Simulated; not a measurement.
Task: BeO in space group P6_3mc (No. 186; Be on 2a, Be on 2b, O on 2a, O on 2b) is relaxed with DFT-HSE06 with PAW potentials. What lattice parameters of the conventional cell result?

Result: a = 2.682 Å, c = 8.734 Å.

Task: Give the free coordinates with the occupied sites.

Result: In one choice of origin and axes:

```tsv
atom	site	symmetry	x	y	z
Be	2a	3m.	0.0000	0.0000	0.0008
Be	2b	3m.	0.3333	0.6667	0.2502
O	2a	3m.	0.0000	0.0000	0.3124
O	2b	3m.	0.3333	0.6667	0.0623
```

Task: Is it a metal or does it have a gap at this level?

Result: A gap of 9.61 eV, direct.

The cell is a constructed one: a structure type filled with these elements. Its sites differ from those of the usual phase in this space group: another stacking or structure type. Symmetry was held in the HSE06 relaxation; its stability against distortions is not shown here. The hybrid was solved on a coarse mesh, the path and, where they were found, the r²SCAN edge points; its band edges are the extreme levels among these.

Potentials: the later of the program's two PAW sets.
